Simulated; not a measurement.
Relaxation: LaBi

input.yaml:

```yaml
crystal:
  lattice:
    - [-3.30852156, 0.03959332, 3.24722992]
    - [3.30002969, -6.54731669, 3.15955242]
    - [3.57908959, 6.90556222, 3.59698359]
  atoms:
    - { symbol: La, position: [0.035412, 0.982755, 0.971062] }
    - { symbol: La, position: [0.961795, 0.494022, 0.513109] }
    - { symbol: La, position: [0.492934, 0.011494, 0.497022] }
    - { symbol: La, position: [0.537888, 0.49499, 0.991958] }
    - { symbol: Bi, position: [0.004635, 0.219537, 0.742701] }
    - { symbol: Bi, position: [0.017933, 0.719041, 0.243317] }
    - { symbol: Bi, position: [0.516067, 0.213944, 0.248074] }
    - { symbol: Bi, position: [0.55583, 0.735364, 0.74014] }
kpoints:
  mp_grid: { grid: [4, 3, 3], shift: [0.0, 0.5, 0.0] }
magnetization:
  spin_polarized: false
scf:
  occupations: { method: fermi_dirac, width: 0.0588 }
  lower_state_search: "off"
hamiltonian:
  pseudopotentials: { kind: paw }
  xc: r2scan
basis:
  ecutwfc: 500
  fft_grid_basis: typed
relax:
  max_steps: 40
  f_tol: 0.03
output:
  forces: true
  stress: true
  eigenvalues: true
  populations: true
  elf: true
  write_potential: true
  volumetric_format: npy
  dos:
    e_range: [-12, 8]
    de: 0.05
    projected: { site_lists: { Bi: [Bi], La: [La] } }
  bader: false
checkpoint:
  read: saved_state
```

The command:

```bash
dft run input.yaml --threads 2 --pin off --max-ram 3584MiB --backend cpu --events-out ev --progress --plain --runs-dir out
```

Origin of the cell: a known structure type with other elements, at an estimated volume, so it need not be a known compound.

The saved state is a converged single point of the same cell.

Steps:

```csv
step,ΔF (meV/atom),max force component (eV/Å),SCF iterations,step was
1,0.0,1.965,6,accepted
2,-84.5,0.425,6,accepted
3,-100.9,0.029,7,accepted
4,-100.9,0.029,3,accepted
```

Before:

Space group P1 (No. 1); the run's cell has a = 4.636 Å, b = 7.984 Å, c = 8.569 Å, α = 108.79°, β = 89.84°, γ = 91.42°. Shortest distances: Bi–La 2.96 Å.

After:

Space group P1 (No. 1); the run's cell has a = 4.636 Å, b = 7.984 Å, c = 8.569 Å, α = 108.79°, β = 89.84°, γ = 91.42°. Shortest distances: Bi–La 3.30 Å.

```xyz
8
Lattice="-3.3085 0.0396 3.2472 3.3000 -6.5473 3.1596 3.5791 6.9056 3.5970" Properties=species:S:1:pos:R:3 pbc="T T T"
La    6.7508    0.4185    6.7366
La    0.0092    0.2791    6.6057
La    0.0102    3.5309    3.3956
La    3.4457    3.7141    6.7781
Bi    3.3784    3.6010    3.4565
Bi    3.2391   -3.1234    3.2365
Bi   -0.0589    0.1737    3.2906
Bi    3.3767    0.3486    6.6665
```

* Free energy lowered by: 100.9 meV/atom
* Final pressure: -0.72 GPa
* Relaxation steps listed: 4
* Formation energy (elements under the same functional, gases as molecules, uncorrected): -1.284 eV/atom

Caveats: no spin-orbit coupling, though heavy elements are present; the SCF threshold is looser than advised for a stress; the k mesh is coarse if the cell is a metal.

The run took 3.3 min on 2 threads of AMD EPYC 7R13 Processor (Zen 3), on a shared host, peak memory 1.4 GiB, from a saved density.
